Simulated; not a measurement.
Mo2CO2:
```yaml
crystal:
  lattice:
    - [3.07788, 0.00000, 0.00000]
    - [-1.53894, 2.66552, 0.00000]
    - [0.00000, 0.00000, 35.00000]
  atoms:
    - { symbol: O, position: [0.33333, 0.66667, 0.43667] }
    - { symbol: Mo, position: [0.66667, 0.33333, 0.46824] }
    - { symbol: C, position: [0.00000, 0.00000, 0.50000] }
    - { symbol: Mo, position: [0.33333, 0.66667, 0.53176] }
    - { symbol: O, position: [0.66667, 0.33333, 0.56333] }
```
Free-standing layer in the xy plane with vacuum along z and no interaction between images.

In-plane strain on the r²SCAN+D4-relaxed layer, atoms relaxed; plane-wave PAW r²SCAN+D4. Strained cells keep their symmetry and size, so buckling under compression is not allowed; words on stability below refer to the unstrained layer. At -4 / -4 the relaxation went over to a different, markedly thicker state of the layer, so that row does not continue the elastic trend of the others.

```tsv
strain x / y (%)	ΔE (meV/atom)	tension xx (N/m)	tension yy (N/m)	thickness (Å)	work function (eV)
-4 / -4	62.3	-2.75	-2.75	4.85	6.45
-2 / -2	16.9	-8.48	-8.48	4.52	6.39
-1 / 0	1.2	-2.46	-1.78	4.45	6.42
0 / 0	0.0	0.00	0.00	4.43	6.44
1 / 0	___	___	___	___	___
2 / 2	16.3	7.65	7.65	4.36	6.55
4 / 4	___	___	___	___	___
```

Task: Complete the blanks.

Result: 
- 4 / 4, ΔE (meV/atom): 62.4
- 4 / 4, tension xx (N/m): 13.92
- 4 / 4, tension yy (N/m): 13.92
- 4 / 4, thickness (Å): 4.28
- 4 / 4, work function (eV): 6.64
- 1 / 0, ΔE (meV/atom): 1.0
- 1 / 0, tension xx (N/m): 1.99
- 1 / 0, tension yy (N/m): 2.02
- 1 / 0, thickness (Å): 4.41
- 1 / 0, work function (eV): 6.47

Space group P-3m1 (M2XT2 MXene (fcc sites)-type). The layer was typed in or built on a layer type; whether it exists free-standing was not checked. The r²SCAN+D4 relaxation kept the symmetry of its start; whether a distortion lowers the energy is not shown. No spin polarisation was allowed. No Hubbard U is applied.

Potentials: the later of the program's two PAW sets.
